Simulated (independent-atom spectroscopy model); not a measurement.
# Microprobe k-ratios of NiAs₂O₆

Material: NiAs₂O₆, density 5.791 g/cm³ (from a DFT-relaxed cell). k-ratios are calculated against notional pure-element standards by Monte Carlo with 8000 tracks; absorption is included, secondary fluorescence is not, and H to Be give no line. Absorption of lines under 1 keV comes from tables that are poor there, so their k-ratios are uncertain by tens of per cent; lines near an edge of the matrix are ill-defined too.

Beam 15 keV at normal incidence, take-off angle 40°.

| line | mass share (%) | k-ratio | k / mass fraction | escaping fraction | mean depth (nm) |
| --- | --- | --- | --- | --- | --- |
| Ni Kα | 19.3 | 0.185 | 0.96 | 0.99 | 200 |
| As Lα | 49.2 | 0.322 | 0.65 | 0.54 | 310 |
| O Kα | 31.5 | 0.168 | 0.53 | 0.30 | 330 |

Run: 0.42 s of CPU time on 1 thread of Intel(R) Xeon(R) Processor @ 2.60GHz (shared host), peak memory 0.87 GiB. The time includes the standards where they had not yet been cached.
